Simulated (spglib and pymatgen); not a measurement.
Space group R-3c, hexagonal axes (No. 167); a = b = 5.5162 Å, c = 14.5911 Å, α = β = 90.00°, γ = 120.00°

```
atom  site  symmetry       x       y       z
----  ----  --------  ------  ------  ------
In     12c        3.  0.0000  0.0000  0.1429
O      18e        .2  0.2965  0.2965  0.7500
```

Task: Expand the sites to the full conventional cell.

Result: 30 atoms, in fractional coordinates:

```tsv
atom	x	y	z
In	0.0000	0.0000	0.1429
In	0.0000	0.0000	0.3571
In	0.0000	0.0000	0.6429
In	0.0000	0.0000	0.8571
In	0.3333	0.6667	0.0238
In	0.3333	0.6667	0.3096
In	0.3333	0.6667	0.5238
In	0.3333	0.6667	0.8096
In	0.6667	0.3333	0.1904
In	0.6667	0.3333	0.4762
In	0.6667	0.3333	0.6904
In	0.6667	0.3333	0.9762
O	0.0000	0.2965	0.2500
O	0.0000	0.7035	0.7500
O	0.0368	0.3702	0.9167
O	0.0368	0.6667	0.4167
O	0.2965	0.0000	0.2500
O	0.2965	0.2965	0.7500
O	0.3333	0.3702	0.4167
O	0.3333	0.9632	0.9167
O	0.3702	0.0368	0.5833
O	0.3702	0.3333	0.0833
O	0.6298	0.6667	0.9167
O	0.6298	0.9632	0.4167
O	0.6667	0.0368	0.0833
O	0.6667	0.6298	0.5833
O	0.7035	0.0000	0.7500
O	0.7035	0.7035	0.2500
O	0.9632	0.3333	0.5833
O	0.9632	0.6298	0.0833
```

Coordinates from mp-22323 of the Materials Project (computed, not measured). (spglib and pymatgen; tolerance 0.01 Å.)
